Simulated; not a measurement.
Input file for the program:

Input:
```yaml
crystal:
  lattice:
    - [2.1607990393, 1.247537907, 3.6885430805]
    - [-2.1607990393, 1.247537907, 3.6885430805]
    - [0.0, -2.4950758141, 3.6885430805]
  atoms:
    - { symbol: Sb, position: [0.2356567186, 0.2356567186, 0.2356567186] }
    - { symbol: Sb, position: [0.7643432814, 0.7643432814, 0.7643432814] }
kpoints:
  mp_grid: { grid: [12, 12, 12] }
  band_path:
    path:
      - [[0.0, 0.0, 0.0], [0.5, 0.5, 0.5], [0.7570716263, 0.2429283737, 0.5]]  # Γ-T-H_2
      - [[0.5, -0.2429283737, 0.2429283737], [0.5, 0.0, 0.0], [0.0, 0.0, 0.0], [0.3714641868, -0.3714641868, 0.0]]  # H_0-L-Γ-S_0
      - [[0.6285358132, 0.0, 0.3714641868], [0.5, 0.0, 0.5], [0.0, 0.0, 0.0]]  # S_2-F-Γ
    npoints: 16
basis: { xc_grid: 2 }
hamiltonian:
  xc: pbesol
  pseudopotentials: { kind: paw }
scf:
  n_extra_bands: 8
  convergence: { dr2_threshold: 0.0000000001 }
  occupations: { method: gaussian, width: 0.05 }
checkpoint: { write: metal.run }
output:
  forces: true
  stress: true
  eigenvalues: true
  cutoff_correction: 700 eV
  dos:
    e_range: [-15.0, 12.0]
    de: 0.05
    nscf_kmesh: { grid: [18, 18, 18] }
    projected: { site_lists: { cell: [Sb] } }
```

Output (shortened):

```
Pseudopotential: Sb, paw, valence charge 15
Functional definition: PBEsol
Crystal: 2 atoms, lattice volume = 59.659 Å³
Basis set: ecut = 420 eV, 1183 PW (Γ), exchange–correlation on 60×60×60 points (8 copies of the dense FFT grid, shifted against one another)
Bands: 23, of which v1, the nominal top of the filled ones, is band 15 counted from 1 (14 counted from 0)
Symmetry: 12 space group operations
Space group: R-3m (ITA 166), of the structure as read, at distance tolerance 3.9e-5 Å
k-points: 189 of 1728
SCF iter   1: F=—  HF=-12816.174599 eV  |F-HF|=—  |Δ(HF+E_count)|=         —  Δρ=2.59e-3  dr2=3.15e-3  ethr=1.77e-3  ⟨swp⟩=7.3  Hψ=23960  notcnv=0  defer=84
preconditioner: auto → none
SCF iter   2: F=—  HF=-12816.171726 eV  |F-HF|=—  |Δ(HF+E_count)|=   2.87e-3  Δρ=1.37e-3  dr2=5.70e-4  ethr=1.05e-5  ⟨swp⟩=2.2  Hψ=8826  notcnv=0  defer=304
SCF iter   3: F=—  HF=-12816.171575 eV  |F-HF|=—  |Δ(HF+E_count)|=   1.51e-4  Δρ=3.81e-4  dr2=4.87e-5  ethr=1.90e-6  ⟨swp⟩=2.0  Hψ=6608  notcnv=0  defer=304
SCF iter   4: F=—  HF=-12816.171583 eV  |F-HF|=—  |Δ(HF+E_count)|=   7.72e-6  Δρ=9.89e-5  dr2=3.47e-6  ethr=1.62e-7  ⟨swp⟩=2.0  Hψ=6611  notcnv=0  defer=304
SCF iter   5: F=—  HF=-12816.171584 eV  |F-HF|=—  |Δ(HF+E_count)|=   6.46e-7  Δρ=2.45e-5  dr2=2.26e-7  ethr=1.16e-8  ⟨swp⟩=2.0  Hψ=6609  notcnv=0  defer=304
SCF iter   6: F=—  HF=-12816.171583 eV  |F-HF|=—  |Δ(HF+E_count)|=   3.54e-7  Δρ=1.48e-6  dr2=8.47e-10  ethr=7.52e-10  ⟨swp⟩=2.0  Hψ=6611  notcnv=0  defer=304
SCF iter   7: F=-12816.171583 eV  HF=-12816.171583 eV  |F-HF|=3.64e-12  |Δ(HF+E_count)|=  3.86e-10  Δρ=1.99e-7  dr2=1.96e-11  ethr=1.00e-12  ⟨swp⟩=10.4  Hψ=22453  notcnv=0
SCF 1 converged in 7 iterations: F = -12816.171583 eV  dr2 = 1.96e-11
NSCF: frozen V_eff on 115 k-points
NSCF: frozen V_eff on 580 k-points
SCF converged after 7 iterations
Free energy (F): -12816.171583 eV
Harris-Foulkes:  -12816.171583 eV  (|F-HF|=3.64e-12)
Internal energy: -12816.171457 eV  (E = F + TS)
E sigma→0 (E₀):  -12816.171520 eV
Entropy (-TS):   -0.000126 eV (-0.063 meV/atom)
Estimated correction to a cutoff of 700 eV: -0.003124 eV
Fermi energy:    10.038953 eV
--- Per-component energies (eV) ---
  E_band       = -336.500859
  E_kinetic    = 414.945714
  E_local      = -3168.982944  (includes V_loc(G=0)·N_el)
  E_nonlocal   = 728.116526
  E_hartree    = 1435.321856
  E_xc         = -275.141313
  E_vxc        = -193.454012  (∫ρ·V_xc dr)
  E_paw        = -8999.107608  (= ΣΔE_a)
  E_vpaw       = -987.769712  (= ΣTr[D̂ρ^β])
  E_aug_tail   = -0.000004  (compensation charges beyond the density's cutoff)
  E_ewald      = -2951.987398
  E_core_change = 0.663714  (= ΣΔE_core)
  E_smearing   = -0.000126  (= −TS)
  E_closure    =  0.000000  (closes the sum)
  Σ components = -12816.171583   (vs F -12816.171583, Δ=0.00e0)
  [band-id]    e_kinetic+e_local+e_nonlocal+2·e_hartree+e_vxc+e_vpaw+e_augmentation_tail = -336.500719   (vs E_band -336.500859, Δ=1.39e-4)
--- Forces (eV/Å), atoms counted from 1 ---
  atom   1  Sb     0.00000000     0.00000000     0.00047343
  atom   2  Sb     0.00000000     0.00000000    -0.00047343
  max |Σ_I F_I| component: 2.78e-17 eV/Å
--- Stress (GPa, compression-positive) ---
        0.000522       0.000000       0.000000
        0.000000       0.000522       0.000000
        0.000000       0.000000      -0.005913
  P = ⅓ Tr σ = -0.0016 GPa (-0.016 kbar)
--- Band table (eV; the first three rows and the last of 189) ---
  k-point 0: bands = ["-19.2689", "-19.2689", "-19.1792", "-19.1792", "-19.1585", "-19.0668", "-19.0668", "-19.0613", "-18.9856", "-18.9856", "-2.6720", "5.3363", "8.1173", "8.2738", "8.2738", "12.3947", "12.8927", "12.8927", "15.0827", "15.0827", "15.2206", …
  k-point 1: bands = ["-19.2657", "-19.2648", "-19.1777", "-19.1770", "-19.1567", "-19.0686", "-19.0681", "-19.0631", "-18.9898", "-18.9890", "-2.5948", "4.9647", "8.1411", "8.2639", "8.4468", "12.3089", "12.6654", "12.6706", "14.7672", "15.1017", "15.1193", …
  k-point 2: bands = ["-19.2564", "-19.2527", "-19.1735", "-19.1704", "-19.1513", "-19.0739", "-19.0726", "-19.0678", "-19.0019", "-18.9988", "-2.3640", "4.1082", "8.1604", "8.2447", "8.7953", "11.9478", "12.1191", "12.1280", "14.6109", "15.1992", "15.4439", …
  k-point 188: bands = ["-19.2088", "-19.2088", "-19.1563", "-19.1563", "-19.1334", "-19.0844", "-19.0839", "-19.0839", "-19.0505", "-19.0505", "-0.9371", "0.9386", "8.8249", "8.8249", "9.6018", "10.0547", "10.0547", "11.0120", "17.3356", "19.1502", …
```

Cost: roughly 50 core-seconds on shared cores.

The PBEsol relaxation kept the symmetry of its start. Spin–orbit coupling is left out wherever it is not named.

Potentials: the later of the program's two PAW sets.

The program is a plane-wave DFT code.
